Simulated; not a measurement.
Hf2Ge (space group I4/mcm)

```
CELL_PARAMETERS angstrom
     -3.30044     3.30044     2.64334
      3.30044    -3.30044     2.64334
      3.30044     3.30044    -2.64334
ATOMIC_POSITIONS crystal
  Hf 0.84469 0.65531 0.50000
  Hf 0.15531 0.34469 0.50000
  Hf 0.65531 0.15531 0.81061
  Hf 0.34469 0.84469 0.18939
  Ge 0.75000 0.75000 0.00000
  Ge 0.25000 0.25000 0.00000
```

This relaxed cell (volume V₀) is scaled evenly in all directions, its shape held. The atoms relax within the cell's symmetry.

Method: r2SCAN (plane waves to 500 eV, PAW, scalar-relativistic). k mesh 11×11×11 (Γ-centred), Fermi-Dirac smearing 0.05 eV. The energy includes the smearing's −TS. Stress and pressure are positive under compression. With the shape held, the modulus is that of even scaling; a crystal free to change shape is softer. Hf2Ge is run without spin polarisation. Hf2Ge was relaxed with its symmetry unable to fall. Spin-orbit coupling is left out, though Hf is heavy. This structure of Hf2Ge comes from the Materials Project and wasn't matched to a measured cell, so whether it has been observed is unchecked. ΔE is measured from the relaxed starting cell.

```tsv
V (Å³/cell)	ΔE (kJ/mol of atoms)	P (GPa)
103.66	9.7	18.2
105.96	6.0	13.8
108.26	3.2	9.8
110.57	1.4	6.2
112.87	0.3	3.0
115.17	0.0	0.0
117.48	0.3	-2.7
119.78	1.2	-5.1
122.09	2.7	-7.3
124.39	4.6	-9.3
126.69	6.9	-11.1
```

What the scan shows:

```yaml
pressure_at_the_smallest_volume: 18.2 GPa
energy_cost_of_the_largest_compression: 100 meV/atom
energy_cost_of_the_largest_expansion: 72 meV/atom
Bulk modulus at fixed cell shape B₀ (third-order Birch-Murnaghan fit): 141 GPa
Pressure derivative B₀′ (fit): 3.9
equilibrium_volume_of_the_fit: 19.20 Å³/atom
Pressure for 5 % compression (fit): 8.0 GPa
```

(Under strain, the slope of the energy per volume gives the stress and its curvature an elastic modulus.)
